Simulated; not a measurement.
PdF3:
```yaml
crystal:
  lattice:
    - [2.54728, 1.47067, 4.71529]
    - [-2.54728, 1.47067, 4.71529]
    - [0.00000, -2.94135, 4.71529]
  atoms:
    - { symbol: F, position: [0.38533, 0.11467, 0.75000] }
    - { symbol: F, position: [0.75000, 0.38533, 0.11467] }
    - { symbol: F, position: [0.11467, 0.75000, 0.38533] }
    - { symbol: F, position: [0.61467, 0.88533, 0.25000] }
    - { symbol: F, position: [0.25000, 0.61467, 0.88533] }
    - { symbol: F, position: [0.88533, 0.25000, 0.61467] }
    - { symbol: Pd, position: [0.50000, 0.50000, 0.50000] }
    - { symbol: Pd, position: [0.00000, 0.00000, 0.00000] }
```

Relaxed with r²SCAN. Special points in fractions of this cell's reciprocal vectors: Γ (0.000, 0.000, 0.000); T (0.500, 0.500, 0.500); H2 (0.768, 0.232, 0.500); H0 (0.500, -0.232, 0.232); L (0.500, 0.000, 0.000); S0 (0.366, -0.366, 0.000); S2 (0.634, 0.000, 0.366); F (0.500, 0.000, 0.500).

Task: List the band energies nearest the Fermi level at these points for r²SCAN with spin–orbit coupling in a plane-wave PAW code.

Result: In eV from the Fermi level; about four levels below and three above (degenerate sets whole), none deeper than 8.9 eV; points with the same levels are listed once.

```json
[
 {"k": "Γ", "below": "-0.28 -0.28 -0.25 -0.25", "above": "2.11 2.11 2.12 2.12"},
 {"k": "T", "below": "-1.54 -1.54 -1.54 -1.54", "above": "0.68 0.68 0.68 0.68"},
 {"k": "H2", "below": "-0.05 -0.05 -0.05 -0.05", "above": "1.42 1.42 1.43 1.43"},
 {"k": "L", "below": "-1.57 -1.57 -1.57 -1.57", "above": "0.65 0.65 0.65 0.65"},
 {"k": "S0", "below": "-1.28 -1.28 -0.11 -0.11", "above": "0.04 0.04 1.16 1.16"},
 {"k": "F", "below": "-1.24 -1.24 -0.35 -0.35", "above": "0.18 0.18 0.91 0.91"}
]
```

Space group R-3c. The workflow started from an entry of the Crystallography Open Database (COD), which files this formula under 2 space groups. Whether it is the stable phase at ambient conditions was not checked. Symmetry was held in the r²SCAN relaxation; its stability against distortions is not shown here. The run is not spin-polarised and keeps all Pd sites equivalent. Real PdF3 is mixed-valent, Pd(II)Pd(IV)F6, with magnetic Pd(II), so these metallic levels are not those of its ground state.

Potentials: the later of the program's two PAW sets.
